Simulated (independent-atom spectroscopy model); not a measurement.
## X-ray reflectivity of NiO / Al₂O₃

Model calculation of the specular X-ray reflectivity by Parratt recursion with Névot-Croce roughness and Henke factors; no beam divergence or background; θ is the grazing angle of incidence, not 2θ. Photon energy 6930.3 eV; layers from the top.

| layer | density (g/cm³) | thickness (nm) | roughness of its top (nm) |
| --- | --- | --- | --- |
| NiO | 6.3 | 4.22 | 0.67 |
| Al₂O₃ | 3.95 | substrate | 0.89 |

```tsv
θ (°)	log₁₀ R
0.1	-0.01
0.15	-0.01
0.2	-0.01
0.25	-0.02
0.3	-0.03
0.35	-0.36
0.4	-0.71
0.45	-0.95
0.5	-1.15
0.55	-1.33
0.6	-1.51
0.65	-1.68
0.7	-1.85
0.75	-2.02
0.8	-2.19
0.85	-2.37
0.9	-2.55
0.95	-2.74
1	-2.93
1.05	-3.12
1.1	-3.30
1.15	-3.48
1.2	-3.64
1.25	-3.77
1.3	-3.87
1.35	-3.95
1.4	-4.02
1.45	-4.07
1.5	-4.13
1.55	-4.18
1.6	-4.25
1.65	-4.32
1.7	-4.40
1.75	-4.48
1.8	-4.58
1.85	-4.68
1.9	-4.79
1.95	-4.90
2	-5.02
2.05	-5.14
```

The reflectivity stays below one half from 0.35° on. Away from its ends the grid shows no minima deeper than 0.02 in log₁₀ R, and log₁₀ R is -5.1 at 2.05°.
